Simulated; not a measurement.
Consider the following.

MnRh:
```yaml
crystal:
  lattice:
    - [3.02348, 0.00000, 0.00000]
    - [0.00000, 3.02348, 0.00000]
    - [0.00000, 0.00000, 3.02348]
  atoms:
    - { symbol: Mn, position: [0.00000, 0.00000, 0.00000] }
    - { symbol: Rh, position: [0.50000, 0.50000, 0.50000] }
```
The run is spin-polarised.

This is the r²SCAN-relaxed structure.

Problem. All from the unnamed program at the r²SCAN level (PAW), unless another level is named. Predict the magnetic order.

Solution. ferromagnetic.

Space group Pm-3m (CsCl type). The workflow started from a Materials Project entry (that database holds measured and hypothetical structures alike); the Crystallography Open Database files this formula in space group No. 221, but the cells were not matched. Whether it is the stable phase at ambient conditions was not checked. The r²SCAN relaxation kept the symmetry of its start; its stability against distortions is not shown here. Magnetic state: ferromagnetic, chosen from 4 collinear starts compared on coarse meshes (ties went to the first, and starts can fall back to one state), not a proven ground state. Other orbital occupations within this spin state were not tried. For itinerant 3d metals, meta-GGAs of the SCAN family and hybrids are commonly reported to give too large moments.

Potentials: the later of the program's two PAW sets.
